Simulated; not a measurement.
# TlCl with Ag replacing Tl: gradients before and after relaxing the atoms

Start: a supercell of TlCl (CsCl type, Pm-3m) built from an entry of the Crystallography Open Database (COD) (the entry's cell lengths or inner coordinates differ somewhat from later room-temperature determinations), with all atoms left at the host's positions.

```cif
data_Tl15AgCl16
_symmetry_space_group_name_H-M 'Fm-3m'
_symmetry_Int_Tables_number 225
_cell_length_a 15.3360
_cell_length_b 15.3360
_cell_length_c 15.3360
_cell_angle_alpha 90.000
_cell_angle_beta 90.000
_cell_angle_gamma 90.000
loop_
_atom_site_label
_atom_site_type_symbol
_atom_site_symmetry_multiplicity
_atom_site_Wyckoff_symbol
_atom_site_fract_x
_atom_site_fract_y
_atom_site_fract_z
Ag Ag 4 a 0.0000 0.0000 0.0000
Tl2 Tl 24 d 0.0000 0.2500 0.2500
Tl5 Tl 8 c 0.2500 0.2500 0.2500
Tl8 Tl 24 e 0.2500 0.5000 0.5000
Tl12 Tl 4 b 0.5000 0.5000 0.5000
Cl17 Cl 32 f 0.1250 0.1250 0.1250
Cl21 Cl 32 f 0.3750 0.3750 0.3750
```

One atom of each set is listed; the run and its k-mesh use a cell of 32 atoms with edges of 10.84, 10.84, 10.84 Å.

All values are calculated (DFT, PBE, plane waves and PAW, scalar-relativistic, 420 eV cutoff, Γ-centred 2×2×2 k-points, Fermi–Dirac smearing 0.01 eV), not measured.

The largest force at the start is 0.27 eV/Å. Relaxing the ions at fixed cell moves them by 0.170 Å at most (atom 17, Cl) and 0.098 Å rms.

```
site  moved (Å)              first shell before                    first shell after  V_zz before (10²¹ V/m²)  η before
  Ag      0.000                  8 Cl at 3.32 Å                       8 Cl at 3.15 Å                     0.00         –
 Tl2      0.000                  8 Cl at 3.32 Å                  8 Cl at 3.30–3.38 Å                     0.11      0.02
 Tl8      0.085                  8 Cl at 3.32 Å                  8 Cl at 3.22–3.39 Å                    -0.51      0.00
Cl17      0.170  1 Ag at 3.32 Å, 7 Tl at 3.32 Å  1 Ag at 3.15 Å, 7 Tl at 3.22–3.49 Å                     1.87      0.00
Cl21      0.064                  8 Tl at 3.32 Å                  8 Tl at 3.26–3.39 Å                     0.13      0.00
```

(1) How do the gradients change?

Results:

(1) 

| site | V_zz after | η after | change of V_zz |
| --- | --- | --- | --- |
| Ag | 0.00 | – | 0.00 |
| Tl2 | -2.30 | 0.88 | – |
| Tl8 | -1.60 | 0.00 | -1.09 |
| Cl17 | 1.35 | 0.00 | -0.52 |
| Cl21 | 0.66 | 0.00 | +0.53 |

The largest change of V_zz along a kept axis is on Tl8, from -0.51 to -1.60. The whole tensor moves most on Tl2, by 2.24 along its most changed direction. Small gradients that grow severalfold: Tl2 (0.11 to -2.30). On Tl2 the largest principal value lies along another axis in the second run, so the two V_zz can't be compared directly. Other sites without a gradient aren't listed.

The defect repeats with the cell of 32 atoms, so it feels its images: sites between two images don't show the values beside a lone defect, and zeros or small values of η there can come from the images' arrangement. Spin–orbit coupling is left out, which by the program's warning shifts gradients at and beside heavy atoms such as Tl by some per cent, and by up to a factor of two.
Before: The neighbours have not yet relaxed around the defect (largest force 0.27 eV/Å), so a real crystal will differ.
After: The relaxation keeps the site symmetry m-3m of the start, so the impurity can't leave its site; a start off the site could end lower.

Time and hardware: of two timed runs behind this (inputs of 32 atoms), the shorter took 61 s of wall time and the longer 2.4 min, on one thread of Arm Neoverse V2. Launch command: `dft run input.yaml --threads 1 --pin off --max-ram 3072MiB --backend cpu --events-out ev --progress --plain --runs-dir out`. The machines were shared, and the program was a development build.
